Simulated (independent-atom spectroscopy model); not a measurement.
**Microprobe k-ratios of K₂SbF₅**

Material: K₂SbF₅, density 3.536 g/cm³ (from a cell in the Crystallography Open Database). k-ratios are calculated against notional pure-element standards by Monte Carlo with 8000 tracks; absorption is included, secondary fluorescence is not, and H to Be give no line. Absorption of lines under 1 keV comes from tables that are poor there, so their k-ratios are uncertain by tens of per cent; lines near an edge of the matrix are ill-defined too.

Input settings:

```yaml
task: "epma"
elements: ["K", "Sb", "F"]
counts: [2, 1, 5]
density: 3.536   # g/cm^3
beam_energy: 15.0   # keV
take_off_angle: 40   # deg
```

Beam 15 keV at normal incidence, take-off angle 40°.

```tsv
line	mass share (%)	k-ratio	k / mass fraction	escaping fraction	mean depth (nm)
K Kα	26.5	0.270	1.02	0.92	460
Sb Lα	41.3	0.360	0.87	0.94	450
F Kα	32.2	0.106	0.33	0.22	550
```

Run: 0.56 s of CPU time on 1 thread of Intel(R) Xeon(R) Processor @ 2.60GHz (shared host), peak memory 0.87 GiB. The time includes the standards where they had not yet been cached.
